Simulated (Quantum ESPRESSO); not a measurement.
**Quadrupole interaction in LiAlH4**

```xyz
12
Lattice="3.2003 -5.2133 0.0000 3.2003 5.2133 0.0000 -3.1420 0.0000 3.2474" Properties=species:S:1:pos:R:3 pbc="T T T"
Li     2.4148     1.4456     0.8119
Li     0.8438    -1.4456     2.4356
Al     2.4148    -3.9256     0.8119
Al     0.8438     3.9256     2.4356
H     -0.4890    -3.0510     2.6798
H      3.7476     3.0510     0.5677
H      2.1766    -3.0510     2.1914
H      1.0820     3.0510     1.0561
H      2.6339    -0.4691     2.2148
H      0.6247     0.4691     1.0326
H     -0.9463    -0.4691     2.6563
H      4.2049     0.4691     0.5911
```
Geometry: a computed entry of the Materials Project; it was not checked against measured cells. It is LiAlH4 in C2/c; whether this form has been observed was not checked. Stability against distortions was not tested.

Computed: field gradients by a PBE PAW density (pw.x of a modified build of Quantum ESPRESSO, JTH datasets) with the all-electron reconstruction of Petrilli and co-workers, 30 Ha, k-mesh 5×5×7 through Γ.

```json
[
 {"site": "Li (atoms 1, 2)", "site symmetry": "2", "Vzz (a.u.)": "under 0.02", "η_Q": "–", "∣C_Q∣ (MHz)": "under 0.19 (⁷Li)"},
 {"site": "Al (atoms 3, 4)", "site symmetry": "2", "Vzz (a.u.)": "0.170", "η_Q": "0.61", "∣C_Q∣ (MHz)": "5.87 (²⁷Al)"},
 {"site": "H1 (atoms 5, 6, 7, 8)", "site symmetry": "1", "Vzz (a.u.)": "0.087", "η_Q": "0.20", "∣C_Q∣ (MHz)": "0.059 (²H)"},
 {"site": "H2 (atoms 9, 10, 11, 12)", "site symmetry": "1", "Vzz (a.u.)": "0.085", "η_Q": "0.17", "∣C_Q∣ (MHz)": "0.057 (²H)"}
]
```

Quadrupole moments taken as inputs (sizes, barn, from the tables of PySCF and pymatgen): ⁷Li 0.0401, ²⁷Al 0.1466, ²H 0.00286.

Convention: |Vzz| is the largest principal value, η_Q = (Vxx − Vyy)/Vzz, |C_Q| = |eQVzz/h|. Cores are frozen. Against all-electron runs on small test molecules, this scheme's |Vzz| missed by −7 % on Al, −3 to +1 % on H. The structure is static (0 K, no zero-point motion).
